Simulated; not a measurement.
**A decomposition energy, worked out: Cs3H**

Theory: DFT PBE, scalar-relativistic, plane waves, PAW. All cells share a 420 eV cutoff and Γ-centred k meshes spaced at most about 0.3 Å⁻¹ (about 0.25 or finer for metals, 2π included). No spin polarisation.

The zero of energy is the elements' standard structures at the same level (H₂ as a molecule); no fitted shifts are applied.

These are static total energies at zero pressure. With hydrogen, zero-point motion can shift formation energies by some tens of meV/atom.

A trial structure of Cs3H (reached from: random cell; relaxed: space group I4/mmm (No. 139), a = 8.724 Å, c = 8.776 Å) has a formation energy of 0.391 eV/atom. At its composition the lowest mixture among the elements and 1 reference phase computed alike (others may be missing) consists of these:

```json
{"phase": "Cs (solid)", "source": "element", "ΔE_f (eV/atom)": "-0.003"}
{"phase": "CsH (Fm-3m)", "source": "textbook type", "ΔE_f (eV/atom)": "-0.161"}
```

The lowest database cell of Cs (-0.003) lies slightly below the reference, hence the non-zero entry.

**Question.** Write the balanced decomposition and find its energy per atom, per formula unit and per mole of formula units.

**Answer.** Balancing Cs and H gives Cs3H → 2 Cs + CsH. The left side holds 4 atoms, and the products take 2/4 (Cs) and 2/4 (CsH) of them. The mixture therefore lies at 2/4 × (-0.003) + 2/4 × (-0.161) = -0.082 eV/atom. The reaction energy is -0.082 − (0.391) = -0.473 eV/atom. Times 4 atoms that is -1.892 eV per Cs3H, and times 96.485 it is -183 kJ per mole of Cs3H. Decomposition is downhill, so the trial structure is unstable against this mixture.
